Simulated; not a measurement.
Formation energy of RaTe (rocksalt structure)

Level of theory: DFT, PBEsol, scalar-relativistic, no spin polarisation; plane waves to 600 eV with PAW datasets, 8×8×8 k-mesh, Gaussian smearing of 0.05 eV; PAW files: the program's generated set soft_2.

This is a trial structure made by placing the elements on a prototype's sites, so it needn't be the stable form.

The structure is cubic, space group Fm-3m (No. 225). The conventional cell has a = 7.142 Å, b = 7.142 Å, c = 7.142 Å, α = 90.00°, β = 90.00°, γ = 90.00°. Ra (site symmetry m-3m) has 6 Te at 3.57 Å as nearest neighbours. Around Te (site symmetry m-3m) lie 6 Ra at 3.57 Å. (Neighbours are counted to 15 % beyond the shortest distance.)

The elements were computed in their standard states with the same datasets, cutoff and functional (metals past bismuth relaxed, though not below 94.5 % of their measured volumes, the rest of the way estimated from pressure and bulk modulus). Total energies depend on the potentials used, so only differences within one code and one set of settings carry meaning.

Energy of the relaxed cell (2 atoms, smearing extrapolated to zero): -22090.214 eV. Elements, in eV/atom: Ra -15185.392, Te -6901.514.

Q: What is the formation energy?

A: [-22090.214 − (1 × -15185.392 + 1 × -6901.514)] / 2 = -1.65 eV/atom, or -160 kJ per mole of atoms.

The value is for 0 K, without zero-point energy. A negative value shows stability against the elements alone, not against other compounds or structures.

Formal charges Ra²⁺, Te²⁻ balance and leave closed shells on every ion, so a band insulator is expected, and the gap is 1.71 eV.

Kohn–Sham gaps of semilocal functionals lie under measured ones, often by a third or more. Spin–orbit coupling, which matters for such heavy elements, is left out.

Time and hardware: 5 of the runs behind this (PBEsol single point; inputs of 2 atoms) took 1.9 to 6.6 s of wall time each (median 2 s), on 4 threads (processor not recorded). The program was a development build.
